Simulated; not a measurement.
AlAs (wurtzite, P6_3mc) under volume change, the unnamed program at the LDA level (PAW), shape and atoms relaxed at each volume.

```json
[
 {"V (Å³/atom)": "20.284", "E − E(relaxed) (meV/atom)": "50.1", "P (GPa)": "8.69", "gap on the k-mesh (eV)": "1.58"},
 {"V (Å³/atom)": "20.953", "E − E(relaxed) (meV/atom)": "[?]", "P (GPa)": "[?]", "gap on the k-mesh (eV)": "[?]"},
 {"V (Å³/atom)": "21.622", "E − E(relaxed) (meV/atom)": "5.0", "P (GPa)": "2.45", "gap on the k-mesh (eV)": "1.63"},
 {"V (Å³/atom)": "22.290", "E − E(relaxed) (meV/atom)": "0.0", "P (GPa)": "0.00", "gap on the k-mesh (eV)": "1.63"},
 {"V (Å³/atom)": "22.959", "E − E(relaxed) (meV/atom)": "4.5", "P (GPa)": "-2.10", "gap on the k-mesh (eV)": "1.61"},
 {"V (Å³/atom)": "23.628", "E − E(relaxed) (meV/atom)": "[?]", "P (GPa)": "[?]", "gap on the k-mesh (eV)": "[?]"},
 {"V (Å³/atom)": "24.296", "E − E(relaxed) (meV/atom)": "36.5", "P (GPa)": "-5.41", "gap on the k-mesh (eV)": "1.33"}
]
```

Problem. What belongs in the gaps?

Solution. 
- 20.953, E − E(relaxed) (meV/atom): 21.1
- 20.953, P (GPa): 5.33
- 20.953, gap on the k-mesh (eV): 1.61
- 23.628, E − E(relaxed) (meV/atom): 17.1
- 23.628, P (GPa): -3.88
- 23.628, gap on the k-mesh (eV): 1.55

Problem. What does a third-order Birch–Murnaghan fit give for V₀, B₀ and B′?

Solution. V₀ = 22.29 Å³/atom, B₀ = 75.4 GPa, B′ = 4.2.

The first step of the workflow began from a Materials Project structure, measured or hypothetical; the Crystallography Open Database copy checked does not list it. It is not the phase usual at ambient conditions (space group No. 216). The LDA relaxation kept the symmetry of its start; of distortions, only those at the zone centre were tested. Scalar-relativistic: spin–orbit coupling is off unless named, which matters more the heavier the elements.

Potentials: the later of the program's two PAW sets.
